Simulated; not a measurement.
An input:

Input:
```yaml
crystal:
  lattice:
    - [3.2319833402, 0.0, 0.0]
    - [0.0, 3.2319833402, 0.0]
    - [0.0, 0.0, 3.2319833402]
  atoms:
    - { symbol: Rh, position: [0.5, 0.5, 0.5] }
    - { symbol: Hf, position: [0.0, 0.0, 0.0] }
kpoints:
  mp_grid: { grid: [13, 13, 13] }
basis: { xc_grid: 2 }
hamiltonian:
  xc: pbesol
  pseudopotentials: { kind: paw }
scf:
  occupations: { method: gaussian, width: 0.1 }
relax:
  f_tol: 0.002
  max_steps: 60
  cell: { stress_tol: 0.015 }
output: { eigenvalues: true }
```

Task: How many symmetry operations and irreducible k-points will the run report?

Result: 48 operations, 84 of 2197 k-points.

Task: With a cutoff of 420 eV, how many plane waves at Γ?

Result: 691.

It took around 19 core-seconds (rough) on shared server cores.

Space group Pm-3m (CsCl type). The workflow started from an entry of the Crystallography Open Database (COD). Its standing as an ambient phase is unchecked. The PBEsol relaxation kept the symmetry of its start; its stability against distortions is not shown here. No spin polarisation was allowed. Spin–orbit coupling is left out wherever it is not named.

Potentials: the later of the program's two PAW sets.

The program is a plane-wave DFT code.
